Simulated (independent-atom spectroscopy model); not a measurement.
Simulated for a thin specimen: atoms × partial cross section (first Born approximation, Dirac-Hartree-Slater continuum), single scattering, no white lines or giant resonances. Listed are K, p, d and f edges from 35 to 3200 eV; where a pair is split by more than 0.35 of the window only the lower edge is given, and overlap of windows is ignored. Conditions: 200 keV beam, collection semi-angle 20 mrad, window 50 eV.

Q: Which composition gives this spectrum?

```
edge (eV)  relative intensity
       89               100.0
      156                18.7
      299                 2.6
     1022                 3.6
     2080               0.070
```

In this model the signal per atom, relative to the largest, is 0.630 for the peak at 89, 1.00 for the peak at 156.

A. Y₂Zn₁₇
B. YZn₂
C. YZn₅
D. YZn₃

A: A. Assignments: 89 Zn M2,3, 156 Y M4,5, 299 Y M2,3, 1022 Zn L3, 2080 Y L3. Intensity over signal per atom gives Zn 100.0/0.630 ≈ 160, Y 18.7/1.00 ≈ 19, in the ratio 17 : 2.
